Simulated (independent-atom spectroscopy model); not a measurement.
# Angle-resolved photoemission from 2.4 nm Sc on MgO

Simulated: angle-resolved photoelectron peak ratio of a uniform film on a substrate, with effective attenuation lengths from TPP-2M inelastic mean free paths (nominal band gaps) corrected for elastic scattering by the single-scattering albedo, Dirac-Hartree-Slater cross sections, magic-angle geometry in the dipole approximation. Angles are from the surface normal. Film Sc (2.67 g/cm³) on MgO (3.58 g/cm³), photon energy 1486.7 eV, peaks Sc 2p3/2 (film) and Mg 1s (substrate).

Attenuation lengths: 2.48 nm for the film peak in the film, 0.593 nm for the substrate peak in the film and 0.545 nm in the substrate.

The ratio is R = R∞·[1 − exp(−d/(L_f cos θ))]/exp(−d/(L_s cos θ)), with L_f and L_s the first two lengths and R∞ = 1.097 the ratio of the bulk signals, which holds the third.

```
emission angle (°)  film/substrate ratio
                 0                  39.0
                10                  41.9
                20                  52.4
                30                  79.1
                40                   155
                45                   251
```
